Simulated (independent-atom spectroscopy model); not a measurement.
Model calculation of the specular X-ray reflectivity by Parratt recursion with Névot-Croce roughness and Henke factors; no beam divergence or background; θ is the grazing angle of incidence, not 2θ. Photon energy 6930.3 eV (λ = 1.7890 Å).

Task: A film of Fe lies on SiC (density 3.21 g/cm³, roughness 0.73 nm). What thickness, density and surface roughness give this curve?

```
θ (°)  log₁₀ R
  0.1     0.00
 0.15    -0.01
  0.2    -0.01
 0.25    -0.01
  0.3    -0.02
 0.35    -0.04
  0.4    -0.11
 0.45    -0.37
  0.5    -1.29
 0.55    -1.53
  0.6    -1.29
 0.65    -1.46
  0.7    -1.95
 0.75    -2.53
  0.8    -2.25
 0.85    -2.09
  0.9    -2.17
 0.95    -2.47
    1    -2.92
 1.05    -2.97
  1.1    -2.75
 1.15    -2.68
  1.2    -2.81
 1.25    -3.09
  1.3    -3.38
 1.35    -3.35
  1.4    -3.19
 1.45    -3.17
  1.5    -3.28
 1.55    -3.50
  1.6    -3.69
 1.65    -3.67
  1.7    -3.58
 1.75    -3.56
  1.8    -3.65
 1.85    -3.82
  1.9    -3.95
 1.95    -3.95
    2    -3.90
 2.05    -3.90
  2.1    -3.97
 2.15    -4.08
  2.2    -4.17
 2.25    -4.20
  2.3    -4.18
 2.35    -4.19
  2.4    -4.23
 2.45    -4.31
  2.5    -4.38
 2.55    -4.41
```

Result: The curve was made with thickness 16.5 nm, density 7.67 g/cm³ and roughness 0.12 nm. In a fit the fringe spacing fixes the thickness, the fringe contrast, and the critical angle where the film's is the higher one, the density, and the decay at high angle the roughness. Three successive clear minima on this grid, from 1.3° to 1.95°, give λ/(2Δsin θ) ≈ 16 nm without a refraction correction.
